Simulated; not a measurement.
## ZrH and its competing phases

Level of theory: DFT PBE, scalar-relativistic, plane waves, PAW. Settings: cutoff 420 eV, Γ-centred meshes spaced at most about 0.3 Å⁻¹, and about 0.25 Å⁻¹ or finer for metals (2π included), Gaussian smearing. No spin polarisation.

Formation energies are uncorrected and refer to the elements' standard structures at the same level (H₂ as a molecule).

All energies are static (0 K, no zero-point motion). With hydrogen, zero-point motion can shift formation energies by some tens of meV/atom.

The competitors are the elements and 2 reference phases of this chemical system (from databases or known types: ZrH, ZrH2), relaxed at the same level; other known phases may be missing.

The candidate was reached from: SiRu type (Pm-3m).

```yaml
crystal:
  lattice:
    - [2.91946, 0.00000, 0.00000]
    - [0.00000, 2.91946, 0.00000]
    - [0.00000, 0.00000, 2.91946]
  atoms:
    - { symbol: Zr, position: [0.00000, 0.00000, 0.00000] }
    - { symbol: H, position: [0.50000, 0.50000, 0.50000] }
```

Question: Is it stable, and against what?

Answer: Not the lowest form: another structure of the same formula lies lower. Its formation energy is 0.240 eV/atom. The lowest competing phase at this composition is this:

| phase | space group | source | share of atoms | ΔE_f (eV/atom) |
| --- | --- | --- | --- | --- |
| ZrH | P4_2/mmc (No. 131) | Materials Project | 1.0000 | -0.433 |

The candidate lies 0.67 eV/atom above this phase. The candidate matches no cell in the subsets of the Crystallography Open Database and the Materials Project at hand. The margin is far too high for a likely synthesis. It has the caesium chloride type.
